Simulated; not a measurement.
AlSi$_{3}$C$_{3}$N:
Space group P3m1 (No. 156); a = 3.107 Å, b = 3.107 Å, c = 10.069 Å, α = 90.00°, β = 90.00°, γ = 120.00°

| atom | site | symmetry | x | y | z |
|---|---|---|---|---|---|
| Al | 1b | 3m. | 0.3333 | 0.6667 | 0.9876 |
| N | 1b | 3m. | 0.3333 | 0.6667 | 0.1973 |
| Si | 1c | 3m. | 0.6667 | 0.3333 | 0.2529 |
| C | 1c | 3m. | 0.6667 | 0.3333 | 0.4354 |
| Si | 1b | 3m. | 0.3333 | 0.6667 | 0.5033 |
| C | 1b | 3m. | 0.3333 | 0.6667 | 0.6869 |
| Si | 1c | 3m. | 0.6667 | 0.3333 | 0.7552 |
| C | 1c | 3m. | 0.6667 | 0.3333 | 0.9359 |

Relaxed at zero pressure with plane-wave PAW PBEsol.

The volume is raised by 3 % and shape and atoms relax at that volume. What pressure results, and how do the axes share the change?

-5.3 GPa; a 0.9 %, b 0.9 %, c 1.3 %; the energy rises by 5 meV/atom.

Give the new structure.


Space group P3m1 (No. 156); a = b = 3.133 Å, c = 10.195 Å, α = β = 90.00°, γ = 120.00°

```json
[
 {"atom": "Al", "site": "1b", "symmetry": "3m.", "x": "0.3333", "y": "0.6667", "z": "0.9859"},
 {"atom": "N", "site": "1b", "symmetry": "3m.", "x": "0.3333", "y": "0.6667", "z": "0.1985"},
 {"atom": "Si", "site": "1c", "symmetry": "3m.", "x": "0.6667", "y": "0.3333", "z": "0.2546"},
 {"atom": "C", "site": "1c", "symmetry": "3m.", "x": "0.6667", "y": "0.3333", "z": "0.4362"},
 {"atom": "Si", "site": "1b", "symmetry": "3m.", "x": "0.3333", "y": "0.6667", "z": "0.5038"},
 {"atom": "C", "site": "1b", "symmetry": "3m.", "x": "0.3333", "y": "0.6667", "z": "0.6865"},
 {"atom": "Si", "site": "1c", "symmetry": "3m.", "x": "0.6667", "y": "0.3333", "z": "0.7546"},
 {"atom": "C", "site": "1c", "symmetry": "3m.", "x": "0.6667", "y": "0.3333", "z": "0.9343"}
]
```

The phase is kept; no other phase was compared at this pressure.

The start of the workflow was typed in or built on a structure type; neither database checked (COD, Materials Project) lists it. Whether it is the stable phase at ambient conditions was not checked. The PBEsol relaxation kept the symmetry of its start; its stability against distortions is not shown here.

Potentials: the earlier of the program's two PAW sets. The files were generated under PBE; for other functionals the program regenerates the frozen cores, and for LDA and PBEsol the local potential too.
